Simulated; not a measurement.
# HfH₃ and its competing phases

Computed with an electronic-structure code, DFT PBE, scalar-relativistic, plane waves, PAW. All cells share a 420 eV cutoff and Γ-centred k meshes spaced at most about 0.3 Å⁻¹ (about 0.25 or finer for metals, 2π included). No spin polarisation.

The zero of energy is the elements' standard structures at the same level (H₂ as a molecule); no fitted shifts are applied.

Temperature and zero-point effects are left out. These runs have no spin–orbit coupling, which can matter for Hf. With hydrogen, zero-point motion can shift formation energies by some tens of meV/atom.

The competitors are the elements and 2 reference phases of this chemical system (from databases or known types: HfH2, HfH3), relaxed at the same level; other known phases may be missing.

The candidate was reached from: random cell.

```
Hf H
1.0
     3.27594    0.00000    0.00000
    -1.63797    2.83704    0.00000
     0.00000    0.00000    3.48708
Hf H
1 3
Direct
  0.00000 0.00000 0.50000
  0.33333 0.66667 0.00000
  0.66667 0.33333 0.00000
  0.00000 0.00000 0.00000
```

Task: Into what would it decompose?

Result: Its formation energy is 0.484 eV/atom. The lowest competing mixture at this composition is this:

```csv
phase,space group,source,share of atoms,ΔE_f (eV/atom)
H₂ gas,-,element,0.2500,0.000
HfH2,I4/mmm (No. 139),COD,0.7500,-0.473
```

The mixture lies at -0.355 eV/atom, and the candidate lies 0.84 eV/atom above it. The candidate matches no cell in the subsets of the Crystallography Open Database and the Materials Project at hand. Such a cell could exist only far from equilibrium. Shaken at random and relaxed again it fell by 0.80 eV/atom, so it probably isn't a firm minimum.
